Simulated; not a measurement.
With r²SCAN in a plane-wave PAW code, BaTiO$_{3}$ in the trigonal phase (R3m; Ba on 3a, Ti on 3a, O on 9b) relaxes to a = 5.680 Å, c = 6.994 Å. Ba has 12 nearest neighbours from 2.78 Å (cuboctahedral). Its formation energy from the elements is -326 kJ/mol-atom, with no fitted shifts.

It is gapped at this level: 2.87 eV (indirect). HSE06 on the same cell gives 3.96 eV. Gap from r²SCAN with spin–orbit coupling: 2.86 eV. Electrons at the band edge weigh 0.93, 1.4, 4.2 mₑ (principal values). The hole mass is 1.3, 1.3, 2.3 mₑ (principal values).

An equation-of-state fit gives a bulk modulus of 116 GPa. Bader charges are Ba +1.58, Ti +2.29, O -1.29 e.

This is a known low-temperature phase of the composition, computed here at zero pressure and temperature. Symmetry was held in the r²SCAN relaxation; whether a distortion lowers the energy is not shown. No spin polarisation was allowed. The references are the lowest solids computed at this level, not always the standard phases (solids in place of the gases). Spin–orbit coupling is left out wherever it is not named.

Potentials: the later of the program's two PAW sets.
